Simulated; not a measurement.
**BaTiO3 at a changed volume — field gradients at the nuclei**

The cell is a structure deposited in the COD, relaxed with PBE at fixed cell and then changed (volume scaled by 0.96, ions relaxed).

```cif
data_structure
_symmetry_space_group_name_H-M 'P 1'
_symmetry_Int_Tables_number 1
_cell_length_a 3.9457
_cell_length_b 3.9457
_cell_length_c 3.9637
_cell_angle_alpha 90.000
_cell_angle_beta 90.000
_cell_angle_gamma 90.000
_cell_volume 61.71
loop_
_atom_site_label
_atom_site_type_symbol
_atom_site_fract_x
_atom_site_fract_y
_atom_site_fract_z
_atom_site_occupancy
Ba1 Ba 0.00000 0.00000 0.00034 1
Ti2 Ti 0.50000 0.50000 0.48972 1
O3 O 0.50000 0.50000 0.01552 1
O4 O 0.50000 0.00000 0.51121 1
O5 O 0.00000 0.50000 0.51121 1
```

Sites (sets of like atoms) are named by element and the number of their first atom in this list.

Computed with an electronic-structure code: DFT, PBE, plane waves and PAW, scalar-relativistic, 420 eV cutoff, Γ-centred 8×8×8 k-points, Fermi–Dirac smearing 0.02 eV.

Conventions: |V_zz| ≥ |V_yy| ≥ |V_xx|, η = (V_xx − V_yy)/V_zz, C_Q = eQV_zz/h.

135Ba: I = 3/2, Q = 153.0 mb; ⁴⁹Ti: I = 7/2, Q = 247.0 mb; 17O: I = 5/2, Q = -25.58 mb. Quadrupole moments are those of Pyykkö's year-2017 table.

```
site  atoms (order as listed)                                           first shell  V_xx, V_yy, V_zz (10²¹ V/m²)     η  C_Q (MHz)
  Ba                        1                                   12 O at 2.77–2.83 Å             0.13, 0.13, -0.26  0.00     -0.962
  Ti                        2                                    6 O at 1.88–2.08 Å          -0.096, -0.096, 0.19  0.00       1.14
  O3                        3  2 Ti at 1.88–2.08 Å, angle 180°; also 4 Ba at 2.79 Å            -0.92, -0.92, 1.83  0.00      -1.13
  O4                     4, 5  2 Ti at 1.97 Å, angle 175°; also 4 Ba at 2.77–2.83 Å            -1.16, -1.16, 2.32  0.00      -1.44
```

An axis of threefold or higher order runs through Ba, Ti and O3, so V_zz lies along it and η is zero. At O4 V_zz points along the line of its two bonds (within 1°).

Without spin–orbit coupling (the program notes it for Ba) the gradients can shift by some per cent, and by up to a factor of two, as the program warns. At this changed cell the PBE pressure is 10 GPa.

The relaxation (5 steps) took 42 s of wall time (42 s of CPU time) and 0.57 GiB at its peak, on 1 thread of Intel Xeon Platinum 8488C (Sapphire Rapids) (x86_64; 16 cores open to the job, memory cap 3.0 GiB, no GPU), a shared host with a load of 0.4 a core.
